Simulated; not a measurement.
Energies of structures of InAs at several levels, each column relative to the first row (F-43m, cF8, zinc blende type), in eV/atom. Geometries are relaxed with PBEsol (plane waves to 420 eV, PAW, scalar-relativistic) unless a column says relaxed; all runs are the program, PAW (cutoffs: PBEsol+SOC on this geometry 420 eV). Columns compare only within themselves.

```json
[
 {"structure": "F-43m, cF8, zinc blende type", "PBEsol": "0.00", "PBEsol+SOC on this geometry": "0.00"},
 {"structure": "P6₃mc, hP8, AFLOW prototype AB_hP8_186_ab_ab (B5, as in SiC)", "PBEsol": "0.00", "PBEsol+SOC on this geometry": "(withheld)"},
 {"structure": "Fm-3m, cF8, rock salt type", "PBEsol": "+0.14", "PBEsol+SOC on this geometry": "(withheld)"},
 {"structure": "P6₃/mmc, hP4, NiAs type", "PBEsol": "+0.18", "PBEsol+SOC on this geometry": "(withheld)"},
 {"structure": "P-6m2, hP2, AFLOW prototype AB_hP2_187_d_a (B_h, as in WC)", "PBEsol": "+0.26", "PBEsol+SOC on this geometry": "(withheld)"},
 {"structure": "Pm-3m, cP2, CsCl type", "PBEsol": "+0.36", "PBEsol+SOC on this geometry": "(withheld)"}
]
```

### Question
Complete the blanks.

### Answer

- P6₃mc, hP8, AFLOW prototype AB_hP8_186_ab_ab (B5, as in SiC), PBEsol+SOC on this geometry: 0.00
- Fm-3m, cF8, rock salt type, PBEsol+SOC on this geometry: +0.14
- P6₃/mmc, hP4, NiAs type, PBEsol+SOC on this geometry: +0.18
- P-6m2, hP2, AFLOW prototype AB_hP2_187_d_a (B_h, as in WC), PBEsol+SOC on this geometry: +0.26
- Pm-3m, cP2, CsCl type, PBEsol+SOC on this geometry: +0.36

At PBEsol+SOC on this geometry, F-43m, cF8, zinc blende type and P6₃mc, hP8, AFLOW prototype AB_hP8_186_ab_ab (B5, as in SiC) are level within the accuracy.

Probably no minimum, since a slightly shaken restart fell lower: Pm-3m, cP2, CsCl type (by 0.17 eV/atom, to P4/mmm).  1 generated cell of layers, chains or molecules, poorly bound without dispersion, is left out. Each run could gain symmetry but not lose that of its start, so entries can be saddle points. From databases, or of a type measured for this composition: F-43m, cF8, zinc blende type; Fm-3m, cF8, rock salt type; the others are generated cells (placed on structure types, drawn at random, substituted or restacked) that were not matched to a known phase here. Static energies at zero pressure. No spin polarisation in the result.
